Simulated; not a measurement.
## LaAg, a known structure type with other elements, at an estimated volume

```xyz
2
Lattice="3.8554 0.0000 0.0000 0.0000 3.8554 0.0000 0.0000 0.0000 3.8554" Properties=species:S:1:pos:R:3 pbc="T T T"
La    1.9277    1.9277    1.9277
Ag    0.0000    0.0000    0.0000
```

Level: r2SCAN, no spin polarisation; 500 eV; 9×9×9 Γ-centred mesh; fermi-dirac occupations (width 0.1 eV); the program, fixed geometry.

**Contacts.** La–Ag at 3.34 Å: least valence density 0.14 e/Å³ and ELF 0.16 there. La–La at 3.86 Å: least valence density 0.06 e/Å³ and ELF 0.04 there. Ag–Ag at 3.86 Å: least valence density 0.10 e/Å³ and ELF 0.38 there. These are pseudo-fields; inside the PAW spheres they differ from the all-electron ones.
**Stress.** The pressure is -1.6 GPa (compression positive), so with the atoms held at these fractions the cell would first shrink.
**Formation energy.** -0.26 eV an atom against the elements' usual phases (free molecules for gases, crystals otherwise, with no correction for O₂ or N₂), so it is bound against them; other compounds may still compete. Relaxing would lower it.
**Charges.** Bader charges in e: La +1.33, Ag -1.33. In the mean La gives up most and Ag takes most.
**At the Fermi level.** It is a metal, with about 1.6 states/eV a cell as the mean within 0.25 eV of the Fermi level, mostly La d (67 %).

Origin: a known structure type with other elements, at an estimated volume, so it need not be a known compound. Caveats: f levels without a U or exact exchange are poorly placed.

The run behind this (2 atoms in its input) took 18 s (wall time) on one thread (processor not recorded). The program was a development build.
